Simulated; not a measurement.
Input:

Input:
```yaml
crystal:
  lattice:
    - [0.0, 2.415388037, 2.415388037]
    - [2.415388037, 0.0, 2.415388037]
    - [2.415388037, 2.415388037, 0.0]
  atoms:
    - { symbol: Ca, position: [0.0, 0.0, 0.0] }
    - { symbol: O, position: [0.5, 0.5, 0.5] }
kpoints:
  mp_grid: { grid: [10, 10, 10] }
basis: { xc_grid: 2 }
hamiltonian:
  xc: pbe
  pseudopotentials: { kind: paw }
scf:
  occupations: { method: gaussian, width: 0.01 }
relax:
  f_tol: 0.01
  max_steps: 60
  cell: { stress_tol: 0.015 }
output: { eigenvalues: true }
```

Output (shortened):

```
Pseudopotential: Ca, paw, valence charge 10
Pseudopotential: O, paw, valence charge 6
Functional definition: PBE
Crystal: 2 atoms, lattice volume = 28.183 Å³
Basis set: ecut = 420 eV, 537 PW (Γ), exchange–correlation on 48×48×48 points (8 copies of the dense FFT grid, shifted against one another)
Bands: 12, of which v1, the nominal top of the filled ones, is band 8 counted from 1 (7 counted from 0)
Symmetry: 48 space group operations
Space group: Fm-3m (ITA 225), of the structure as read, at distance tolerance 3.0e-5 Å
k-points: 47 of 1000
SCF iter   1: F=—  HF=-2387.722897 eV  |F-HF|=—  |Δ(HF+E_count)|=         —  Δρ=1.16e-3  dr2=3.11e-4  ethr=1.77e-3  ⟨swp⟩=7.4  Hψ=4018  notcnv=0
preconditioner: auto → none
SCF iter   2: F=—  HF=-2387.723031 eV  |F-HF|=—  |Δ(HF+E_count)|=   1.35e-4  Δρ=2.11e-3  dr2=1.20e-3  ethr=1.95e-6  ⟨swp⟩=2.0  Hψ=1481  notcnv=0
SCF iter   3: F=—  HF=-2387.722809 eV  |F-HF|=—  |Δ(HF+E_count)|=   2.23e-4  Δρ=7.26e-4  dr2=1.52e-4  ethr=1.95e-6  ⟨swp⟩=2.0  Hψ=898  notcnv=0
SCF iter   4: F=—  HF=-2387.722817 eV  |F-HF|=—  |Δ(HF+E_count)|=   7.92e-6  Δρ=1.15e-4  dr2=2.51e-6  ethr=9.47e-7  ⟨swp⟩=2.0  Hψ=787  notcnv=0
SCF iter   5: F=—  HF=-2387.722843 eV  |F-HF|=—  |Δ(HF+E_count)|=   2.62e-5  Δρ=1.15e-4  dr2=3.88e-6  ethr=1.57e-8  ⟨swp⟩=2.2  Hψ=812  notcnv=0
SCF iter   6: F=—  HF=-2387.722842 eV  |F-HF|=—  |Δ(HF+E_count)|=   7.30e-7  Δρ=5.12e-5  dr2=7.63e-7  ethr=1.57e-8  ⟨swp⟩=2.0  Hψ=636  notcnv=0
SCF iter   7: F=-2387.722842 eV  HF=-2387.722842 eV  |F-HF|=6.18e-8  |Δ(HF+E_count)|=   1.50e-7  Δρ=1.57e-5  dr2=7.24e-8  ethr=6.25e-10  ⟨swp⟩=2.9  Hψ=1890  notcnv=0
SCF 1 converged in 7 iterations: F = -2387.722842 eV  dr2 = 7.24e-8
relax step   1: F+E_penalty+E_count = -2387.72284175 eV  Δ(F+E_penalty+E_count) = +0.000e0 eV  max|allowed force component| = 0.0 eV/Å  Δτ_max = 0.0000 Å  P = +0.003 GPa  Ω = 28.183 Å³  (7 SCF iters, dr2 threshold 1.00e-7 eV, accepted)
Crystal: 2 atoms, lattice volume = 28.183 Å³
iter 1 solved again at ethr=4.62e-6 eV; its pass at ethr=3.10e-3 eV (dr2=7.40e-4 eV) is discarded
SCF iter   1: F=—  HF=-2387.722816 eV  |F-HF|=—  |Δ(HF+E_count)|=         —  Δρ=1.48e-5  dr2=6.06e-8  ethr=4.62e-6  ⟨swp⟩=2.5  Hψ=5289  notcnv=0
preconditioner: auto → none
SCF iter   2: F=—  HF=-2387.722842 eV  |F-HF|=—  |Δ(HF+E_count)|=   2.60e-5  Δρ=1.31e-5  dr2=3.72e-8  ethr=3.79e-10  ⟨swp⟩=2.6  Hψ=1021  notcnv=0
SCF iter   3: F=—  HF=-2387.722842 eV  |F-HF|=—  |Δ(HF+E_count)|=   8.60e-9  Δρ=1.46e-6  dr2=5.44e-10  ethr=2.33e-10  ⟨swp⟩=2.0  Hψ=705  notcnv=0
SCF iter   4: F=—  HF=-2387.722842 eV  |F-HF|=—  |Δ(HF+E_count)|=  2.73e-11  Δρ=7.05e-7  dr2=9.74e-11  ethr=3.40e-12  ⟨swp⟩=2.0  Hψ=732  notcnv=0
SCF iter   5: F=—  HF=-2387.722842 eV  |F-HF|=—  |Δ(HF+E_count)|=  2.36e-11  Δρ=2.00e-7  dr2=9.35e-12  ethr=1.00e-12  ⟨swp⟩=2.0  Hψ=669  notcnv=0
SCF iter   6: F=-2387.722842 eV  HF=-2387.722842 eV  |F-HF|=4.55e-13  |Δ(HF+E_count)|=  4.55e-13  Δρ=7.06e-8  dr2=7.15e-13  ethr=1.00e-12  ⟨swp⟩=5.0  Hψ=1929  notcnv=0
SCF 2 converged in 6 iterations: F = -2387.722842 eV  dr2 = 7.15e-13
relax step   2: F+E_penalty+E_count = -2387.72284180 eV  Δ(F+E_penalty+E_count) = -4.536e-8 eV  max|allowed force component| = 0.0 eV/Å  Δτ_max = 0.0000 Å  P = +0.004 GPa  Ω = 28.183 Å³  stress off target by 3.61e-3 GPa  SCF on the basis re-selected at this …
basis re-selected at this cell: Δ(F+E_penalty+E_count) = -4.536e-8 eV, ΔP = +0.001 GPa vs the last step
the relaxation is at rest under the 48 symmetry operations that the run kept from its start: a minimum is not shown …
SCF converged after 6 iterations
Free energy (F): -2387.722842 eV
Harris-Foulkes:  -2387.722842 eV  (|F-HF|=4.55e-13)
Internal energy: -2387.722842 eV  (E = F + TS)
E sigma→0 (E₀):  -2387.722842 eV
Fermi energy:    9.357153 eV
--- Per-component energies (eV) ---
  E_band       = -103.955851
  E_kinetic    = 455.687704
  E_local      = -899.504875  (includes V_loc(G=0)·N_el)
  E_nonlocal   = 111.440654
  E_hartree    = 298.298331
  E_xc         = -213.170371
  E_vxc        = -268.184407  (∫ρ·V_xc dr)
  E_paw        = -1016.248937  (= ΣΔE_a)
  E_vpaw       = -99.993974  (= ΣTr[D̂ρ^β])
  E_aug_tail   = 0.002388  (compensation charges beyond the density's cutoff)
  E_ewald      = -1124.227735
  E_smearing   =  0.000000  (= −TS)
  E_closure    =  0.000000  (closes the sum)
  Σ components = -2387.722842   (vs F -2387.722842, Δ=0.00e0)
  [band-id]    e_kinetic+e_local+e_nonlocal+2·e_hartree+e_vxc+e_vpaw+e_augmentation_tail = -103.955848   (vs E_band -103.955851, Δ=2.64e-6)
--- Forces (eV/Å), atoms counted from 1 ---
  atom   1  Ca     0.00000000     0.00000000     0.00000000
  atom   2  O      0.00000000     0.00000000     0.00000000
  max |Σ_I F_I| component: 0.0 eV/Å
--- Stress (GPa, compression-positive) ---
        0.003609       0.000000       0.000000
        0.000000       0.003609       0.000000
        0.000000       0.000000       0.003609
  P = ⅓ Tr σ = 0.0036 GPa (0.036 kbar)
--- Band table (eV; the first three rows and the last of 47) ---
  k-point 0: bands = ["-30.1739", "-10.9496", "-10.9496", "-10.9496", "-7.9594", "7.5283", "7.5283", "7.5283", "12.1360", "13.7276", "13.7276", "13.7276"]
  k-point 1: bands = ["-30.1649", "-11.0786", "-10.9545", "-10.9545", "-7.8237", "7.1725", "7.3944", "7.3944", "12.5912", "13.6929", "13.8944", "13.8944"]
  k-point 2: bands = ["-30.1411", "-11.3753", "-10.9674", "-10.9674", "-7.5085", "6.4146", "7.0721", "7.0721", "13.5558", "13.7854", "14.3550", "14.3550"]
  k-point 46: bands = ["-30.0490", "-11.3977", "-11.3296", "-11.2886", "-7.4003", "6.3515", "6.3690", "6.6140", "13.0236", "14.6037", "15.7956", "16.9661"]
--- Relaxed structure (1 steps of the walk, 1 accepted, 1 SCFs on fresh bases) ---
  F+E_penalty+E_count = -2387.72284180 eV   max|allowed force component| = 0.0 eV/Å   (the final SCF, on the basis selected at the relaxed cell)
  cell:  # Å, volume = 28.1832 Å³
    - [0.0, 2.415388037, 2.415388037]
    - [2.415388037, 0.0, 2.415388037]
    - [2.415388037, 2.415388037, 0.0]
  atoms:
    - { symbol: Ca, position: [0.0, 0.0, 0.0] }
    - { symbol: O, position: [0.49999999999999994, 0.49999999999999994, 0.49999999999999994] }
```

Cost: roughly 4 core-seconds on shared cores.

The cell was relaxed with PBE under the symmetry of its start.

Potentials: the later of the program's two PAW sets.

The program is a plane-wave DFT code.
